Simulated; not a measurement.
CaC2 (MoSi2 or CaC2 type, I4/mmm) at seven volumes, PBE (plane waves, PAW), shape and atoms relaxed at each. One row is withheld.

| V (Å³/atom) | P (GPa) | gap on the k-mesh (eV) |
|---|---|---|
| 14.671 | 6.19 | 0.96 |
| 15.154 | 3.78 | 1.11 |
| 15.638 | 1.74 | 1.24 |
| 16.122 | 0.00 | 1.37 |
| 16.605 | ? | ? |
| 17.089 | -2.72 | 1.59 |
| 17.573 | -3.78 | 1.69 |

Fit the shown pressures and predict the withheld one.

P = (3/2)B₀(x^(7/2) − x^(5/2))[1 + (3/4)(B′ − 4)(x − 1)] with x = (V₀/V)^(2/3). Least squares on the six rows gives V₀ = 16.123 Å³/atom, B₀ = 53.1 GPa, B′ = 4.45. At V = 16.605, x = 0.9806 and P = -1.47 GPa. The run itself gave -1.48 GPa.

Do the same for the gap.

A parabola in y = ln(V/V₀) gives E_g = 1.37 + (4.0)y + (-3)y² eV; at y = 0.0295 that is 1.48 eV. The run gave 1.48 eV.

The workflow started from a Materials Project entry (that database holds measured and hypothetical structures alike); the Crystallography Open Database copy checked does not list it. The tetragonal I4/mmm structure is nonetheless the well-known room-temperature form of calcium carbide. The PBE relaxation kept the symmetry of its start; its stability against distortions is not shown here.

Potentials: the later of the program's two PAW sets.
